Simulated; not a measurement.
**How far is this TaGeW₆ from the hull?**

All numbers below come from DFT PBE, scalar-relativistic, plane waves, PAW. All cells share a 420 eV cutoff and Γ-centred k meshes spaced about 0.3 Å⁻¹ or finer (0.25 for metals, 2π included). No spin polarisation.

Energies over the elements count from the elements' standard structures at the same level, with no fitted energy shifts.

All energies are static (0 K, no zero-point motion). These runs have no spin–orbit coupling, which can matter for Ta and W.

The competitors are the elements and 8 reference phases of this chemical system (from databases or known types: Ge2W, Ge3W5, Ta3Ge, Ta3W, Ta5Ge3, TaGe2, TaW, TaW3), relaxed at the same level; other known phases may be missing.

The candidate was reached from: a cell proposed by chemical analogy.

Space group P4mm (No. 99). a = 3.248 Å, b = 3.248 Å, c = 12.280 Å, α = 90.00°, β = 90.00°, γ = 90.00°
| atom | site | symmetry | x | y | z |
| --- | --- | --- | --- | --- | --- |
| Ta | 1a | 4mm | 0.0000 | 0.0000 | 0.0062 |
| Ge | 1b | 4mm | 0.5000 | 0.5000 | 0.1302 |
| W | 1b | 4mm | 0.5000 | 0.5000 | 0.6229 |
| W | 1a | 4mm | 0.0000 | 0.0000 | 0.7513 |
| W | 1a | 4mm | 0.0000 | 0.0000 | 0.2449 |
| W | 1b | 4mm | 0.5000 | 0.5000 | 0.3694 |
| W | 1b | 4mm | 0.5000 | 0.5000 | 0.8775 |
| W | 1a | 4mm | 0.0000 | 0.0000 | 0.4975 |

Task: Into what would it decompose?

Result: Its formation energy is 0.088 eV/atom. The lowest competing mixture at this composition is this:

| phase | space group | source | share of atoms | ΔE_f (eV/atom) |
| --- | --- | --- | --- | --- |
| W | - | element | 0.7500 | 0.000 |
| TaGe2 | P6_222 (No. 180) | COD | 0.1071 | -0.223 |
| Ta5Ge3 | I4/mcm (No. 140) | Materials Project | 0.1429 | -0.365 |

The mixture lies at -0.076 eV/atom, and the candidate lies 164 meV/atom above it. The candidate matches no cell in the subsets of the Crystallography Open Database and the Materials Project at hand. It is metastable at best. Phonons aren't part of this comparison.
